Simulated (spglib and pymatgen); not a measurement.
The cell below is in an arbitrary setting: basis, origin, orientation and order of atoms are not standard.

```yaml
crystal:
  lattice:
    - [-10.88013, 5.95371, 4.84678]
    - [-10.56787, 3.15987, 6.66615]
    - [-9.08622, 5.98863, 7.67412]
  atoms:
    - { symbol: Li, position: [0.08743, 0.23534, 0.83311] }
    - { symbol: Li, position: [0.08743, 0.73534, 0.83311] }
    - { symbol: S, position: [0.75410, 0.77413, 0.49978] }
    - { symbol: S, position: [0.42077, 0.69656, 0.16645] }
    - { symbol: S, position: [0.75410, 0.52989, 0.49978] }
    - { symbol: S, position: [0.42077, 0.94080, 0.16645] }
    - { symbol: Ta, position: [0.08743, 0.48534, 0.83311] }
    - { symbol: Ta, position: [0.08743, 0.98534, 0.83311] }
```

Question: Reduce this cell to its standard setting and name the space group.

Answer: Hexagonal, point group 6/mmm, Pearson symbol hP8; the primitive cell holds 8 atoms. Sites, in one of the equivalent choices of origin:

Space group P6₃/mmc (No. 194); a = b = 3.349 Å, c = 12.888 Å, α = β = 90.00°, γ = 120.00°

```tsv
atom	site	symmetry	x	y	z
Li	2a	-3m.	0.0000	0.0000	0.0000
Ta	2b	-6m2	0.0000	0.0000	0.2500
S	4f	3m.	0.3333	0.6667	0.1279
```

The structure is the DFT-relaxed one (GGA, GGA+U or r2SCAN) of Materials Project entry mp-1206881. Analysis: spglib and pymatgen, 0.01 Å.
